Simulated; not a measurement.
KMgH$_{3}$ (cubic perovskite, Pm-3m) at seven volumes, PBE (plane waves, PAW), scaled uniformly. One row is withheld.

```json
[
 {"V (Å³/atom)": "11.855", "P (GPa)": "3.89"},
 {"V (Å³/atom)": "12.246", "P (GPa)": "2.41"},
 {"V (Å³/atom)": "12.637", "P (GPa)": "1.12"},
 {"V (Å³/atom)": "13.028", "P (GPa)": "0.00"},
 {"V (Å³/atom)": "13.419", "P (GPa)": "-0.97"},
 {"V (Å³/atom)": "13.810", "P (GPa)": "-1.82"},
 {"V (Å³/atom)": "14.200", "P (GPa)": "?"}
]
```

Q: Fit the shown pressures and predict the withheld one.

A: P = (3/2)B₀(x^(7/2) − x^(5/2))[1 + (3/4)(B′ − 4)(x − 1)] with x = (V₀/V)^(2/3). Least squares on the six rows gives V₀ = 13.029 Å³/atom, B₀ = 34.7 GPa, B′ = 3.63. At V = 14.200, x = 0.9442 and P = -2.55 GPa. The run itself gave -2.56 GPa.

The workflow started from an entry of the Crystallography Open Database (COD). Its standing as an ambient phase is unchecked. The PBE relaxation kept the symmetry of its start; its stability against distortions is not shown here.

Potentials: the later of the program's two PAW sets.
